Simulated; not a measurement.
YPO4 in space group I4_1/amd (No. 141; Y on 4a, P on 4b, O on 16h) at seven volumes, DFT-r²SCAN with PAW potentials, shape and atoms relaxed at each. One row is withheld.

| V (Å³/atom) | P (GPa) | gap on the k-mesh (eV) |
|---|---|---|
| 10.889 | 17.84 | 7.04 |
| 11.248 | 10.72 | 6.89 |
| 11.607 | 4.83 | 6.74 |
| 11.966 | 0.00 | 6.59 |
| 12.325 | -3.88 | 6.45 |
| 12.684 | ? | ? |
| 13.043 | -9.35 | 6.19 |

Q: Fit the shown pressures and predict the withheld one.

A: P = (3/2)B₀(x^(7/2) − x^(5/2))[1 + (3/4)(B′ − 4)(x − 1)] with x = (V₀/V)^(2/3). Least squares on the six rows gives V₀ = 11.969 Å³/atom, B₀ = 142 GPa, B′ = 6.09. At V = 12.684, x = 0.9621 and P = -6.90 GPa. The run itself gave -6.97 GPa.

Q: Do the same for the gap.

A: A parabola in y = ln(V/V₀) gives E_g = 6.59 + (-4.7)y + (0)y² eV; at y = 0.0580 that is 6.32 eV. The run gave 6.32 eV.

The workflow started from a Materials Project entry (that database holds measured and hypothetical structures alike); the Crystallography Open Database files this formula in space group No. 141, but the cells were not matched. Its standing as an ambient phase is unchecked. The cell was relaxed with r²SCAN under the symmetry of its start; its stability against distortions is not shown here. No spin polarisation was allowed. Scalar-relativistic: spin–orbit coupling is off unless named, which matters more the heavier the elements.

Potentials: the later of the program's two PAW sets.
